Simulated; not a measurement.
AuBr:
```yaml
crystal:
  lattice:
    - [-3.57989, 3.57989, 4.59901]
    - [3.57989, -3.57989, 4.59901]
    - [3.57989, 3.57989, -4.59901]
  atoms:
    - { symbol: Au, position: [0.87500, 0.12500, 0.75000] }
    - { symbol: Au, position: [0.87500, 0.62500, 0.75000] }
    - { symbol: Au, position: [0.37500, 0.12500, 0.25000] }
    - { symbol: Au, position: [0.87500, 0.12500, 0.25000] }
    - { symbol: Br, position: [0.30288, 0.30288, 0.00000] }
    - { symbol: Br, position: [0.05288, 0.55288, 0.50000] }
    - { symbol: Br, position: [0.44712, 0.94712, 0.50000] }
    - { symbol: Br, position: [0.69712, 0.69712, 0.00000] }
```

Relaxed with r²SCAN. Special points in fractions of this cell's reciprocal vectors: Γ (0.000, 0.000, 0.000); X (0.000, 0.000, 0.500); P (0.250, 0.250, 0.250); N (0.000, 0.500, 0.000); M (0.500, 0.500, -0.500); S (0.401, 0.599, -0.401); S0 (-0.401, 0.401, 0.401); R (-0.303, 0.303, 0.500); G (0.500, 0.500, -0.303).

**Question.** List the band energies nearest the valence-band maximum at these points for r²SCAN with spin–orbit coupling (plane waves, PAW).

**Answer.** In eV from the valence-band maximum; about four levels below and three above (degenerate sets whole), none deeper than 8.9 eV; points with the same levels are listed once.

```tsv
k	below	above
Γ	-0.49 -0.49 0.00 0.00	2.09 2.09 2.20 2.20
X	-0.50 -0.50 -0.50 -0.50	3.00 3.00 3.00 3.00
P	-0.69 -0.69 -0.59 -0.59	2.84 2.84 2.87 2.87
N	-0.72 -0.72 -0.35 -0.35	2.81 2.81 3.33 3.33
M	-0.35 -0.35 -0.35 -0.35	2.60 2.60 2.60 2.60
S	-0.46 -0.46 -0.44 -0.44	2.66 2.66 2.71 2.71
R	-0.55 -0.55 -0.52 -0.52	2.75 2.75 2.76 2.76
```

Space group I4_1/amd. The workflow started from an entry of the Crystallography Open Database (COD), which files this formula under 2 space groups. Its standing as an ambient phase is unchecked. The cell was relaxed with r²SCAN under the symmetry of its start; whether a distortion lowers the energy is not shown.

Potentials: the later of the program's two PAW sets.
